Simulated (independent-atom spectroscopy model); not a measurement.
## ThAsS: X-ray fluorescence

Material: ThAsS, density 8.318 g/cm³ (from a DFT-relaxed cell). Calculated with the Sherman equation for a thick sample under monochromatic light: primary fluorescence only, ideal detector. Only a fixed set of main lines is modelled (Kα, Kβ; from Sc Lℓ, Lη, Lα, Lβ1-4,6,15, Lγ1-3; from Gd Mα and Mβ, which are rough), and Siegbahn partners within 80 eV are merged at their weighted mean. Lines under 1 keV or 0.3 % are left out.

Conditions: 30 keV photons, incidence 30°, take-off 60° from the surface.

| energy (keV) | assignment | relative intensity | depth (μm) |
| --- | --- | --- | --- |
| 2.996 | Th Mα1,2 | 3.3 | 1.2 |
| 3.147 | Th Mβ | 2.5 | 1.3 |
| 10.532 | As Kα1,2 | 34.5 | 6.3 |
| 11.118 | Th Lℓ | 6.5 | 6.9 |
| 11.724 | As Kβ1,3 | 6.0 | 7.5 |
| 12.809 | Th Lα2 | 11.2 | 7.0 |
| 12.968 | Th Lα1 | 100.0 | 7.1 |
| 14.511 | Th Lη | 2.3 | 8.4 |
| 14.970 | Th Lβ6 | 2.1 | 8.8 |
| 15.619 | Th Lβ2,15 | 30.2 | 9.4 |
| 15.641 | Th Lβ4 | 9.2 | 9.4 |
| 16.202 | Th Lβ1 | 94.2 | 9.8 |
| 16.426 | Th Lβ3 | 6.3 | 7.0 |
| 18.980 | Th Lγ1 | 18.9 | 8.9 |
| 19.304 | Th Lγ2 | 2.4 | 9.1 |
| 19.505 | Th Lγ3 | 2.5 | 9.2 |

The depth is the 1/e sampling depth of each line in this geometry.

No peak is listed for S: its lines are not excited, lie outside the range or fall under the cut.
